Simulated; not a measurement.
Input:

HfS:
Space group P-6m2 (No. 187); a = b = 3.393 Å, c = 3.434 Å, α = β = 90.00°, γ = 120.00°

| atom | site | symmetry | x | y | z |
|---|---|---|---|---|---|
| Hf | 1a | -6m2 | 0.0000 | 0.0000 | 0.0000 |
| S | 1f | -6m2 | 0.6667 | 0.3333 | 0.5000 |

This is the r²SCAN-relaxed structure.

Problem. All from r²SCAN in a plane-wave PAW code, unless another level is named. Estimate the electronic character.

Solution. metallic (no gap).

Problem. Predict the formation energy from the elements (no fitted shifts).

Solution. -1.69 eV/atom.

Problem. Predict the density of states at the Fermi level.

Solution. 0.05 states/eV per atom (mean over ±0.08 eV).

The first step of the workflow began from a Materials Project structure, measured or hypothetical; the Crystallography Open Database copy checked does not list it. Its standing as an ambient phase is unchecked. Symmetry was held in the r²SCAN relaxation; its stability against distortions is not shown here. No spin polarisation was allowed. A small band overlap can be real or an error of a semilocal functional. The references are the lowest solids computed at this level, not always the standard phases. Scalar-relativistic: spin–orbit coupling is off unless named, which matters more the heavier the elements.

Potentials: the later of the program's two PAW sets.
